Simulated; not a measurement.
A: YN (rock salt), a = 4.9058 Å, b = 4.9058 Å, c = 4.9058 Å, α = 90.00°, β = 90.00°, γ = 90.00°
B: hypothetical Zr (diamond), a = 6.278 Å, b = 6.278 Å, c = 6.278 Å, α = 90.00°, β = 90.00°, γ = 90.00°
C: AlN (rock salt), a = b = c = 4.0706 Å, α = β = γ = 90.00°

Scan: energy against volume (even scaling of the relaxed cell, symmetry kept). One method and one kind of scan serve all of them; meshes and ranges differ. AlN in this space group isn't among the measured cells at hand, so whether it has been observed is unchecked; the measured ambient cells at hand have space group No. 186 or 216. All were relaxed with their symmetry unable to fall. The relaxation of AlN began in Pnma and ended in this group. The relaxation of YN began in P3_121 and ended in this group. YN is run without spin polarisation. Zr is run without spin polarisation. Zr was placed on the diamond prototype; in this space group it isn't among the measured cells at hand, so it is a hypothetical phase, unless it forms under other conditions; the measured ambient cells at hand have space group No. 194 or 229. At some points atoms come closer than 0.75 of their covalent radii's sum; values there are unchecked.

Q: Put the candidates in order of bulk modulus (fitted), highest first, for PBE (plane waves to 420 eV, PAW, scalar-relativistic).

A: C (251 GPa), A (159 GPa), B (36.5 GPa)

(A scan under strain: stresses follow from slopes of the energy per volume, elastic moduli from its curvatures.)
